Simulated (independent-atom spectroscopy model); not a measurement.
X-ray reflectivity of GaP / SiO₂

Model calculation of the specular X-ray reflectivity by Parratt recursion with Névot-Croce roughness and Henke factors; no beam divergence or background; θ is the grazing angle of incidence, not 2θ. Photon energy 8047.8 eV; layers from the top.

```
layer  density (g/cm³)  thickness (nm)  roughness of its top (nm)
  GaP              3.7            2.02                       0.67
 SiO₂              2.2       substrate                       0.67
```

```csv
θ (°),log₁₀ R
0.1,-0.01
0.15,-0.02
0.2,-0.03
0.25,-0.91
0.3,-1.38
0.35,-1.70
0.4,-1.95
0.45,-2.15
0.5,-2.33
0.55,-2.48
0.6,-2.63
0.65,-2.77
0.7,-2.90
0.75,-3.02
0.8,-3.15
0.85,-3.27
0.9,-3.39
0.95,-3.51
1,-3.63
1.05,-3.75
1.1,-3.87
1.15,-3.99
1.2,-4.12
1.25,-4.25
1.3,-4.38
1.35,-4.51
1.4,-4.65
1.45,-4.79
1.5,-4.93
1.55,-5.07
1.6,-5.22
1.65,-5.38
1.7,-5.53
1.75,-5.69
1.8,-5.86
1.85,-6.02
1.9,-6.19
1.95,-6.36
2,-6.53
2.05,-6.69
```

The reflectivity stays below one half from 0.25° on. Away from its ends the grid shows no minima deeper than 0.02 in log₁₀ R, and log₁₀ R is -6.7 at 2.05°.
